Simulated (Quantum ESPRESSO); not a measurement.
```
KMg2NaF6
1.0
    3.96750     0.00000     0.00000
    0.00000     3.96750     0.00000
    0.00000     0.00000     8.15477
K Na Mg F
1 1 2 6
Direct
  0.50000   0.50000   0.50000
  0.50000   0.50000   0.00000
  0.00000   0.00000   0.24581
  0.00000   0.00000   0.75419
  0.50000   0.00000   0.24272
  0.50000   0.00000   0.75728
  0.00000   0.50000   0.24272
  0.00000   0.50000   0.75728
  0.00000   0.00000   0.00000
  0.00000   0.00000   0.50000
```
The cell was made here from a computed Materials Project entry: strained by +2 % along the unique axis and by -1 % across it, atoms relaxed (PBE without dispersion, pw.x of a modified build of Quantum ESPRESSO, symmetry kept). The parent is KNaMg2F6 in P4/mmm; whether this form has been observed was not checked. Stability against distortions was not tested.

A lattice sum over point charges, one formal value an element (K +1, Na +1, Mg +2, F -1), with no Sternheimer factor, costs far less than a self-consistent run. Taken along the main axis of each site's self-consistent tensor, it gives:

```
site                   V along that axis, point charges (a.u.)
---------------------  ---------------------------------------
Mg (atoms 3, 4)                                          0.006
F1 (atoms 5, 6, 7, 8)                                    0.104
F2 (atom 9)                                              0.098
F3 (atom 10)                                             0.082
```

### Question
How do the values of the PAW reconstruction of the field gradient on a scalar-relativistic PBE ground state (Quantum ESPRESSO, JTH datasets) compare?

### Answer
```tsv
site	Vzz, PAW (a.u.)	PAW over point charges
Mg	0.068	12
F1	0.423	4.1
F2	0.382	3.9
F3	0.495	6.1
```
  Cores are frozen. Against all-electron runs on small test molecules, this scheme's |Vzz| missed by −6 to +4 % (−29 % in KF) on F. Mg had no test against all-electron runs.
